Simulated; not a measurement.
# Mn₃N: which order of moments lies lowest?

Structure: Mn₃N in a generated model structure, strained or displaced out of its symmetry, 4 atoms, 14.08 Å³ an atom.

```
N Mn
1.0
     3.93653    0.05774   -0.01106
     0.05774    3.79517    0.06377
    -0.01106    0.06377    3.77137
N Mn
1 3
Direct
  0.20600 0.43299 0.26823
  0.66808 0.43396 0.25139
  0.18071 0.93174 0.24932
  0.17135 0.40745 0.76261
```

DFT with all electrons, LAPW (development build of 0.2); PBE, scalar-relativistic, point nuclei, basis target 0.1 meV an atom. Sampling: 2×2×2 (shift 0.5, 0.5, 0.5) k-points, Fermi–Dirac smearing of 0.15 eV. Each collinear start below is run to self-consistency at this geometry, some many times over with other solver settings, and its lowest end counts; moments are in μB on the atoms as listed. Zone sampling is far from converged. A lower state of the open shells, or another order of moments, may exist.

Rank the ends by energy an atom.
A. start 0, 5, 5, 5
B. start 0, 5, -5, 5

B (lowest), A (+31 meV an atom).

Where do the moments and the pressure end?


```json
{"start": "0, 5, -5, 5", "runs closed": "77", "moments in the spheres": "-0.02, 2.26, -2.73, 1.57", "absolute moment (μB)": "7.47", "pressure (GPa)": "-5.5"}
{"start": "0, 5, 5, 5", "runs closed": "76", "moments in the spheres": "-0.11, 2.11, 1.85, 1.82", "absolute moment (μB)": "6.50", "pressure (GPa)": "-11.1"}
```

Of two timed runs behind this (PBE single point; inputs of 4 atoms), the shorter took 1.9 min of wall time and the longer 3 min, on one thread (processor not recorded). Launch command: `dft run in.yaml --backend cpu --pin off --plain --threads 1 --events-out e.ndjson --runs-dir o`. The hosts were shared, so the times are rough.
